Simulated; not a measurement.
Relaxed TiO2 (anatase):

```xyz
6
Lattice="-1.8849 1.8849 4.7777 1.8849 -1.8849 4.7777 1.8849 1.8849 -4.7777" Properties=species:S:1:pos:R:3 pbc="T T T"
Ti     0.0000     0.0000     4.7777
Ti     1.8849     0.0000     2.3889
O      0.0000     0.0000     2.7953
O      1.8849     0.0000     0.4064
O      1.8849     0.0000     4.3713
O      0.0000     0.0000     6.7602
```

In this cell atom 1 (Ti, nearest neighbour O at 1.928 Å; its periodic images, 3.77 Å or more away, move with it) is moved by s along Cartesian [111], unit vector (0.577, 0.577, 0.577); all other atoms and the cell stay fixed.

Computed with PBEsol (plane waves to 420 eV, PAW, scalar-relativistic). k mesh 10×10×10 (Γ-centred), Fermi-Dirac smearing 0.05 eV. Energies are smeared free energies. Left out: 4 of 11 points, with atoms too close for the PAW data. The PAW data are the program's earlier set. TiO2 is run without spin polarisation. TiO2 was relaxed with its symmetry unable to fall. The zero of ΔE is the undisplaced structure.

```json
[
 {"s (Å)": "-0.348", "ΔE (meV/cell)": "671"},
 {"s (Å)": "-0.232", "ΔE (meV/cell)": "256"},
 {"s (Å)": "-0.116", "ΔE (meV/cell)": "56"},
 {"s (Å)": "0.000", "ΔE (meV/cell)": "0"},
 {"s (Å)": "0.116", "ΔE (meV/cell)": "56"},
 {"s (Å)": "0.232", "ΔE (meV/cell)": "256"},
 {"s (Å)": "0.348", "ΔE (meV/cell)": "671"}
]
```

**Question.** What force constant k = d²E/ds² at s = 0 does the table give?

**Answer.** 7.9 eV/Å². It is the second difference of the nearest points, corrected with the next pair.

**Question.** With k = 8.05 eV/Å² from the forces, is the well harmonic out to s = 0.348 Å?

**Answer.** ½ks² = 488 meV/cell against the computed 671 meV/cell, so the well is stiffer than harmonic there.

(For displaced atoms, the force is minus the slope of the energy, and its curvature is a force constant, which sets phonon frequencies.)
